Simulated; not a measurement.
TiS₂ (CdI2 type)

```
CELL_PARAMETERS angstrom
      6.81995     0.00000     0.00000
     -1.70499     2.95313     0.00000
      0.00000     0.00000     5.74070
ATOMIC_POSITIONS crystal
  Ti 0.00000 0.00000 0.00000
  Ti 0.50000 0.00000 0.00000
  S  0.16667 0.66667 0.24491
  S  0.66667 0.66667 0.24491
  S  0.33333 0.33333 0.75509
  S  0.83333 0.33333 0.75509
```

Scan: atom 3 (S, nearest neighbour Ti at 2.419 Å; its periodic images, 3.4 Å or more away, move with it) is displaced along Cartesian z, direction (0.000, 0.000, 1.000) in Cartesian axes, by s. The other atoms stay.

The numbers are results of r2SCAN+rVV10 (plane waves to 500 eV, PAW, scalar-relativistic), not measurements. k mesh 13×13×7 (Γ-centred), Fermi-Dirac smearing 0.05 eV. The energy includes the smearing's −TS. As the smearing reaches across the gap at some points, energies and forces of such displacements shift with the k mesh and the smearing. TiS2 is run without spin polarisation. TiS2 was relaxed with its symmetry unable to fall. ΔE is measured from the undisplaced structure. The last digit holds for this mesh only.

```tsv
s (Å)	ΔE (meV/cell)
-0.240	306.4
-0.192	194.5
-0.144	108.4
-0.096	47.7
-0.048	11.8
0.000	0.0
0.048	11.5
0.096	45.3
0.144	100.5
0.192	175.8
0.240	withheld
```

### Question
Fit a polynomial form (powers 2, 3, 4) to the given rows and predict ΔE at s = 0.240.

### Answer
Least squares on the 10 given rows: ΔE = (5057)·s² + (-1321)·s³ + (-937.2)·s⁴, in meV/cell with s in Å; root-mean-square residual 0.02 meV/cell. At 0.240 the fit gives 269.9 meV/cell; the calculation gives 270.0 meV/cell, so the extrapolation is off by -0.1 (-0.0 %). The quadratic term alone would give 291.3 meV/cell.

(For displaced atoms, the force is minus the slope of the energy, and its curvature is a force constant, which sets phonon frequencies.)
